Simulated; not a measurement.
GeTe:
```xyz
2
Lattice="2.0812 1.2016 3.4974 -2.0812 1.2016 3.4974 0.0000 -2.4031 3.4974" Properties=species:S:1:pos:R:3 pbc="T T T"
Ge     0.0000     0.0000     2.4931
Te     0.0000     0.0000     7.9989
```

Relaxed with PBEsol. Special points in fractions of this cell's reciprocal vectors: Γ (0.000, 0.000, 0.000); T (0.500, 0.500, 0.500); H2 (0.755, 0.245, 0.500); H0 (0.500, -0.245, 0.245); L (0.500, 0.000, 0.000); S0 (0.373, -0.373, 0.000); S2 (0.627, 0.000, 0.373); F (0.500, 0.000, 0.500).

List the band energies nearest the valence-band maximum at these points for PBEsol with spin–orbit coupling (plane waves, PAW).

In eV from the valence-band maximum; about four levels below and three above (degenerate sets whole), none deeper than 8.9 eV; points with the same levels are listed once.

```csv
k,below,above
Γ,-1.66 -1.66 -1.61 -1.61,2.80 2.80 3.33 3.33
T,-1.27 -1.27 -0.35 -0.35,0.39 0.39 0.54 0.54
H2,-5.00 -4.95 -0.69 -0.61,1.04 1.05 5.16
L,-1.55 -1.55 -0.19 -0.19,0.31 0.31 0.54 0.54
S0,-3.43 -3.24 -2.83 -2.69,3.04 3.28 3.69
F,-3.97 -3.97 -3.59 -3.59,2.03 2.03 5.29 5.29
```

Space group R3m. The cell was relaxed with PBEsol under the symmetry of its start.

Potentials: the later of the program's two PAW sets.
